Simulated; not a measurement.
K₂PdF₆:
```cif
data_F6K2Pd
_chemical_formula_sum 'K2 Pd1 F6'
_space_group_name_H-M_alt 'P-3m1'
_space_group_IT_number 164
_space_group_name_Hall '-P 3 2"'
_cell_length_a 5.72173
_cell_length_b 5.72173
_cell_length_c 4.67340
_cell_angle_alpha 90.000
_cell_angle_beta 90.000
_cell_angle_gamma 120.000
loop_
_atom_site_label
_atom_site_type_symbol
_atom_site_symmetry_multiplicity
_atom_site_Wyckoff_symbol
_atom_site_fract_x
_atom_site_fract_y
_atom_site_fract_z
_atom_site_occupancy
K1 K 2 d 0.66667 0.33333 0.27829 1
Pd1 Pd 1 a 0.00000 0.00000 0.00000 1
F1 F 6 i 0.16222 0.32443 0.22355 1
```

Relaxed at zero pressure with plane-wave PAW PBEsol.

Problem. The volume is lowered by 6 % and shape and atoms relax at that volume. What pressure results, and how do the axes share the change?

Solution. 2.0 GPa; a -1.6 %, b -1.6 %, c -2.9 %; the energy rises by 5 meV/atom.

Problem. The gap sampled on the k-mesh is 2.12 eV before. And after?

Solution. 2.11 eV.

Problem. Give the new structure.

Solution. 
Space group P-3m1 (No. 164); a = b = 5.6297 Å, c = 4.5379 Å, α = β = 90.00°, γ = 120.00°

| atom | site | symmetry | x | y | z |
|---|---|---|---|---|---|
| K | 2d | 3m. | 0.6667 | 0.3333 | 0.2804 |
| Pd | 1a | -3m. | 0.0000 | 0.0000 | 0.0000 |
| F | 6i | .m. | 0.1647 | 0.3295 | 0.2288 |

The phase is kept; no other phase was compared at this pressure.

The workflow started from a Materials Project entry (that database holds measured and hypothetical structures alike); the Crystallography Open Database files this formula in space group No. 164, but the cells were not matched. Its standing as an ambient phase is unchecked. The cell was relaxed with PBEsol under the symmetry of its start; whether a distortion lowers the energy is not shown. The run is not spin-polarised. Scalar-relativistic: spin–orbit coupling is off unless named, which matters more the heavier the elements.

Potentials: the later of the program's two PAW sets.
